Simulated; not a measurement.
Relaxed SnTe (rock salt):

```
CELL_PARAMETERS angstrom
      0.00000     3.20463     3.20463
      3.20463     0.00000     3.20463
      3.20463     3.20463     0.00000
ATOMIC_POSITIONS crystal
  Te 0.00000 0.00000 0.00000
  Sn 0.50000 0.50000 0.50000
```

The atoms are displaced by Q × the pattern below (from a DFPT mode at Γ, largest move 1; Q in Å), at fixed cell. It is one choice among 3 degenerate patterns.

```json
[
 {"atom": "Te1", "x": "0.000", "y": "0.000", "z": "0.930"},
 {"atom": "Sn2", "x": "0.000", "y": "0.000", "z": "-1.000"}
]
```

Method: PBE (plane waves to 420 eV, PAW, scalar-relativistic). k mesh 13×13×13 (Γ-centred), Fermi-Dirac smearing 0.05 eV. Energies are smeared free energies. SnTe was relaxed with its symmetry unable to fall. Spin-orbit coupling is left out, though Te is heavy. The PAW data are the program's earlier set. ΔE is measured from the undisplaced structure.

The scan covers Q from -0.110 to 0.110 Å in 13 points.

Is the energy the same for equal positive and negative displacements?

Even: the same for both signs.

Which space group does the distorted structure have?

I4mm (No. 107), lowered from Fm-3m.

What is the energy change at Q = 0.110 Å?

4.6 meV/cell.

What harmonic wavenumber does the curvature at Q = 0 give?

29i cm⁻¹.

(For displaced atoms, the force is minus the slope of the energy, and its curvature is a force constant, which sets phonon frequencies.)
